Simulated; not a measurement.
Input file for the unnamed code:

Unnamed-code input:
```yaml
crystal:
  lattice:
    - [2.7327038027, 0.0, 0.0]
    - [-1.3663519013, 2.3665909141, 0.0]
    - [0.0, 0.0, 8.7409680003]
  atoms:
    - { symbol: Tc, position: [0.0, 0.0, 0.0] }
    - { symbol: Tc, position: [0.0, 0.0, 0.5] }
    - { symbol: Tc, position: [0.3333333333, 0.6666666667, 0.25] }
    - { symbol: Tc, position: [0.6666666667, 0.3333333333, 0.75] }
kpoints:
  mp_grid: { grid: [17, 17, 5] }
hamiltonian:
  xc: r2scan
  dispersion: d4
  pseudopotentials: { kind: paw }
scf:
  occupations: { method: gaussian, width: 0.1 }
relax:
  f_tol: 0.01
  max_steps: 60
  cell: { stress_tol: 0.015 }
output: { eigenvalues: true }
```

Output (shortened):

```
Relaxation: its limit of steps is 60 (relax.max_steps)
Pseudopotentials: kind: paw
Pseudopotential: Tc, paw, valence charge 15
Functional definition: r2SCAN
Crystal: 4 atoms, lattice volume = 56.530 Å³
Basis set: ecut = 500 eV, 1387 PW (Γ), exchange–correlation on 80×80×256 points (64 copies of the dense FFT grid, shifted against one another)
Bands: 36, of which v1, the nominal top of the filled ones, is band 30 counted from 1 (29 counted from 0)
Symmetry: 24 space group operations
Space group: P63/mmc (ITA 194), of the structure as read, at distance tolerance 3.8e-5 Å
k-points: 99 of 1445
PAW frozen core: Tc, regenerated for the run's functional
Initial density: superposition of atomic densities (chi_scale 0.1, normalization cell)
Initial wavefunctions: pseudopotential atomic-orbital guess
Eigensolver: davidson
Functional: x = r2scan, c = r2scan; τ floored in thin density (d = 2e-4 eV/Å³)
all-band conjugate gradients solve this SCF's bands
SCF 1 converged in 8 iterations: F = -21639.205158 eV  dr2 = 2.49e-8
relax step   1: F+E_penalty+E_count = -21639.20515754 eV  Δ(F+E_penalty+E_count) = +0.000e0 eV  max|allowed force component| = 1.156e-17 eV/Å  Δτ_max = 0.0000 Å  P = -0.082 GPa  Ω = 56.530 Å³  (8 SCF iters, dr2 threshold 1.00e-7 eV, accepted)
density extrapolation: transplant  |δρ|_rms = 3.607e-2 e/Å³  SAD shift = 4.838e-3 e/Å³
Crystal: 4 atoms, lattice volume = 56.478 Å³
Initial density: handed on by an earlier stage of this run
Initial wavefunctions: those handed on with the density
SCF 2 converged in 5 iterations: F = -21639.205294 eV  dr2 = 1.43e-7
relax step   2: F+E_penalty+E_count = -21639.20529407 eV  Δ(F+E_penalty+E_count) = -1.365e-4 eV  max|allowed force component| = 1.503e-17 eV/Å  Δτ_max = 0.0000 Å  P = +0.216 GPa  Ω = 56.478 Å³  energy of the carried Pulay correction = +2.844e-5 eV  (5 SCF …
density extrapolation: transplant  |δρ|_rms = 3.616e-2 e/Å³  SAD shift = 2.166e-3 e/Å³
Crystal: 4 atoms, lattice volume = 56.520 Å³
SCF 3 converged in 5 iterations: F = -21639.205424 eV  dr2 = 2.83e-8
relax step   3: F+E_penalty+E_count = -21639.20542360 eV  Δ(F+E_penalty+E_count) = -1.295e-4 eV  max|allowed force component| = 1.171e-17 eV/Å  Δτ_max = 0.0000 Å  P = -0.027 GPa  Ω = 56.520 Å³  energy of the carried Pulay correction = +5.642e-6 eV  (5 SCF …
density extrapolation: transplant  |δρ|_rms = 3.612e-2 e/Å³  SAD shift = 1.386e-4 e/Å³
Crystal: 4 atoms, lattice volume = 56.515 Å³
SCF 4 converged in 4 iterations: F = -21639.205427 eV  dr2 = 5.48e-10
relax step   4: F+E_penalty+E_count = -21639.20542689 eV  Δ(F+E_penalty+E_count) = -3.291e-6 eV  max|allowed force component| = 4.048e-18 eV/Å  Δτ_max = 0.0000 Å  P = +0.005 GPa  Ω = 56.515 Å³  energy of the carried Pulay correction = +8.551e-6 eV  (4 SCF …
Crystal: 4 atoms, lattice volume = 56.515 Å³
Initial wavefunctions: pseudopotential atomic-orbital guess (no wavefunctions were taken with the density)
SCF 5 converged in 6 iterations: F = -21639.205422 eV  dr2 = 1.78e-13
relax step   5: F+E_penalty+E_count = -21639.20542169 eV  Δ(F+E_penalty+E_count) = +5.200e-6 eV  max|allowed force component| = 6.361e-18 eV/Å  Δτ_max = 0.0000 Å  P = +0.004 GPa  Ω = 56.515 Å³  stress off target by 9.00e-3 GPa  SCF on the basis re-selected at …
SCF converged after 6 iterations
Stability not checked: this state was not tested for a lower state beside it, because too few of the mixer's solves of this state at the end of the SCF gave a …
Free energy (F): -21639.205422 eV
Harris-Foulkes:  -21639.205422 eV  (|F-HF|=0.00e0)
Internal energy: -21639.189937 eV  (E = F + TS)
E sigma→0 (E₀):  -21639.197679 eV
Entropy (-TS):   -0.015485 eV (-3.871 meV/atom)
Fermi energy:    22.700473 eV
--- Per-component energies (eV) ---
  E_band       = -232.554677
  E_kinetic    = 2495.046073
  E_local      = -4675.770270  (includes V_loc(G=0)·N_el)
  E_nonlocal   = 1138.953321
  E_hartree    = 1261.831482
  E_xc         = -938.522716
  E_vxc        = -1329.618658  (∫ρ·V_xc dr)
  E_paw        = -13177.776993  (= ΣΔE_a)
  E_vpaw       = -474.815268  (= ΣTr[D̂ρ^β])
  E_aug_tail   = -0.000114  (compensation charges beyond the density's cutoff)
  E_vtau       = 89.987290  (kinetic-family band-sum trace: ∫τ·v_τ [+ j·A + Jᵃ·Aᵃ] dr)
  E_ewald      = -7741.171613
  E_disp       = -0.804940  (pairwise vdW)
  E_core_change = -0.974167  (= ΣΔE_core)
  E_smearing   = -0.015485  (= −TS)
  E_closure    = 0.000000  (closes the sum)
  Σ components = -21639.205422   (vs F -21639.205422, Δ=0.00e0)
--- Forces (eV/Å), atoms counted from 1 ---
  atom   1  Tc     0.00000000     0.00000000     0.00000000
  atom   2  Tc     0.00000000     0.00000000     0.00000000
  atom   3  Tc     0.00000000     0.00000000     0.00000000
  atom   4  Tc     0.00000000     0.00000000     0.00000000
  max |Σ_I F_I| component: 2.31e-18 eV/Å
--- Stress (GPa, compression-positive) ---
        0.002188       0.000000       0.000000
        0.000000       0.002188       0.000000
        0.000000       0.000000       0.008995
  P = ⅓ Tr σ = 0.0045 GPa (0.045 kbar)
  The stress holds the Pulay correction. Without it, at fixed plane waves, as pw.x and ABINIT print it: P = -0.0816 GPa
  The stress includes an estimate of the error left by incomplete SCF convergence (largest component  0.0000 GPa …
--- Band table (eV; the first three rows and the last of 99) ---
  k-point 0: bands = ["-46.3038", "-46.1887", "-46.1397", "-46.0214", "-18.2337", "-17.5602", "-17.4607", "-16.9835", "-16.9835", "-16.8864", "-16.8864", "-16.8753", "-16.8753", "-16.7766", "-16.7766", "-16.7427", "14.8627", "16.8320", "16.8714", "16.9027", …
  k-point 1: bands = ["-46.2972", "-46.2135", "-46.1146", "-46.0282", "-18.1994", "-17.7431", "-17.2736", "-16.9785", "-16.9785", "-16.9132", "-16.9132", "-16.8484", "-16.8484", "-16.7818", "-16.7818", "-16.7813", "14.9805", "16.4141", "16.8673", "17.0910", …
  k-point 2: bands = ["-46.2783", "-46.2490", "-46.0784", "-46.0480", "-18.0993", "-17.9422", "-17.0634", "-16.9641", "-16.9641", "-16.9416", "-16.9416", "-16.8925", "-16.8196", "-16.8196", "-16.7966", "-16.7966", "15.3198", "15.8322", "16.9606", "17.0674", …
  k-point 98: bands = ["-46.0098", "-46.0092", "-45.9580", "-45.9575", "-17.8959", "-17.8909", "-17.8337", "-17.7688", "-17.6300", "-17.5994", "-17.5390", "-17.4868", "-17.1695", "-17.1445", "-17.1052", "-17.0441", "17.8562", "17.8877", "18.6562", "18.7365", …
  band table: 36 of 36 bands, residual norms ≤ 1.0e-3 eV
--- Relaxed structure (4 steps of the walk, 4 accepted, 1 SCFs on fresh bases) ---
  F+E_penalty+E_count = -21639.20542169 eV   max|allowed force component| = 6.361e-18 eV/Å   (the final SCF, on the basis selected at the relaxed cell)
to start a new deck from the relaxed geometry:
  cell:  # Å, volume = 56.5145 Å³
    - [2.7302880577002533, -2.8841984932211056e-11, 0.0]
    - [-1.3651440288251486, 2.3644988176321133, 0.0]
    - [0.0, 0.0, 8.75412342070898]
  atoms:
    - { symbol: Tc, position: [0.0, 0.0, 0.0] }
    - { symbol: Tc, position: [0.0, 0.0, 0.4999999999999999] }
    - { symbol: Tc, position: [0.33333333333333326, 0.6666666666666667, 0.24999999999999994] }
    - { symbol: Tc, position: [0.6666666666666666, 0.33333333333333326, 0.7499999999999999] }
```

Cost: about 100 core-seconds (a rough figure) on shared cores.

Space group P6_3/mmc (dhcp (α-La type)). The workflow started from a Materials Project entry (that database holds measured and hypothetical structures alike). Its sites differ from those of the usual phase in this space group: another stacking or structure type. Symmetry was held in the r²SCAN+D4 relaxation; whether a distortion lowers the energy is not shown. The run is not spin-polarised. The pairwise dispersion correction was not fitted to metals. Spin–orbit coupling is left out wherever it is not named.

Potentials: the later of the program's two PAW sets.

The unnamed code is a plane-wave DFT program.
